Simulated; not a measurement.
LiCl (rock salt, Fm-3m) under volume change, HSE06 in a plane-wave PAW code, scaled uniformly.

```json
[
 {"V (Å³/atom)": "15.223", "E − E(relaxed) (meV/atom)": "16.9", "P (GPa)": "3.90", "gap on the k-mesh (eV)": "8.31"},
 {"V (Å³/atom)": "15.724", "E − E(relaxed) (meV/atom)": "7.1", "P (GPa)": "2.39", "gap on the k-mesh (eV)": "8.17"},
 {"V (Å³/atom)": "16.226", "E − E(relaxed) (meV/atom)": "1.7", "P (GPa)": "1.11", "gap on the k-mesh (eV)": "7.97"},
 {"V (Å³/atom)": "16.728", "E − E(relaxed) (meV/atom)": "0.0", "P (GPa)": "0.02", "gap on the k-mesh (eV)": "7.78"},
 {"V (Å³/atom)": "17.230", "E − E(relaxed) (meV/atom)": "1.4", "P (GPa)": "-0.91", "gap on the k-mesh (eV)": "7.60"},
 {"V (Å³/atom)": "17.732", "E − E(relaxed) (meV/atom)": "5.6", "P (GPa)": "-1.70", "gap on the k-mesh (eV)": "7.43"},
 {"V (Å³/atom)": "18.234", "E − E(relaxed) (meV/atom)": "12.0", "P (GPa)": "-2.38", "gap on the k-mesh (eV)": "7.28"}
]
```

Task: What does a third-order Birch–Murnaghan fit give for V₀, B₀ and B′?

Result: V₀ = 16.74 Å³/atom, B₀ = 33.4 GPa, B′ = 4.3.

Task: How does the gap respond to pressure, on average over these volumes (a straight line in ln V through all seven points)?

Result: dE_g/d ln V ≈ -5.9 eV, so dE_g/dP = −(dE_g/d ln V)/B₀ ≈ 180 meV/GPa with B₀ from the fit (for the gap sampled on this mesh). The gap rises less steeply between the two smallest volumes than around equilibrium, which lowers this average.

The cell was relaxed with HSE06 under the symmetry of its start.

Potentials: the earlier of the program's two PAW sets. The files were generated under PBE; for other functionals the program regenerates the frozen cores, and for LDA and PBEsol the local potential too.
